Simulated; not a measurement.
# RaSe in the zincblende structure: a workflow

Level of theory: DFT, r²SCAN, scalar-relativistic, no spin polarisation; plane waves to 600 eV with PAW datasets, 6×6×6 k-mesh, Gaussian smearing of 0.05 eV; PAW files: the program's generated set soft_2.

This is a trial structure: the heavier alkaline earths' oxides and chalcogenides take the rock-salt structure.

The first cell:

```
Ra Se
1.0
     0.00000    3.87779    3.87779
     3.87779    0.00000    3.87779
     3.87779    3.87779    0.00000
Ra Se
1 1
Direct
  0.00000 0.00000 0.00000
  0.25000 0.25000 0.25000
```

The first steps of the search for zero pressure:

| run | level | k-mesh | kind | V (Å³/atom) | P (GPa) | gap on the mesh (eV) |
| --- | --- | --- | --- | --- | --- | --- |
| 1 | PBE | 4×4×4 | fixed cell | 58.31 | -1.6 | 1.89 |

(1) At which volume does r²SCAN reach zero pressure?

Answer:

(1) 53.13 Å³/atom, about 8.9 % under the start.

The steps that followed:

| run | level | k-mesh | kind | V (Å³/atom) | P (GPa) | E − E(final) (meV/atom) | gap on the mesh (eV) |
| --- | --- | --- | --- | --- | --- | --- | --- |
| 2 | PBE | 4×4×4 | fixed cell | 57.69 | -1.4 | – | 1.90 |
| 3 | PBE | 4×4×4 | fixed cell | 54.80 | -0.6 | – | 1.95 |
| 4 | PBE | 4×4×4 | fixed cell | 53.35 | 0.0 | – | 1.98 |
| 5 | r²SCAN | 6×6×6 | fixed cell | 53.35 | -0.1 | 0.0 | 2.33 |
| 6 | r²SCAN | 6×6×6 | fixed cell | 53.13 | 0.0 | 0.0 | 2.33 |

The final structure (symmetry read at 0.01 Å). Symmetry: F-43m, No. 216, cubic system. The conventional cell has a = 7.519 Å, b = 7.519 Å, c = 7.519 Å, α = 90.00°, β = 90.00°, γ = 90.00°. Ra (site symmetry -43m) is surrounded by 4 Se at 3.26 Å. Se (site symmetry -43m) has 4 Ra at 3.26 Å as nearest neighbours. (Neighbours are counted to 15 % beyond the shortest distance.)

At the final geometry the gap, band path included, is 2.33 eV. The equation of state gives B0 = 23 GPa and B0′ = 4.1. The elastic tensor is positive definite (smallest eigenvalue 1.7 GPa). Against the elements' standard states, run alike and uncorrected, the formation energy is -1.95 eV/atom. The runs in the table took roughly 1.2 core-minutes.

**Reading the result.**

Formal charges Ra²⁺, Se²⁻ balance and leave closed shells on every ion, so a band insulator is expected, and the gap is 2.33 eV.

Within 0.6 eV of the edges the projected states are 97 % Se 4p at the top of the valence band and 81 % Ra 7s at the bottom of the conduction band. Crossing the gap moves an electron from the anion's filled p shell to the metal's empty orbitals, as in polar semiconductors.

Bader charges against formal ones: Ra +1.48 (+2), Se −1.48 (−2). The cations give up 74 % of the formal charge; Bader charges stay under formal ones because the anions' density reaches into the cations' basins.

Semilocal functionals underestimate band gaps, commonly by a third or more. Scalar-relativistic only: spin–orbit splittings of the heavy atoms' levels are missing.

Hardware used for the timed run behind this: 2 threads of Arm Neoverse V2. The host was shared, and the program was a development build.
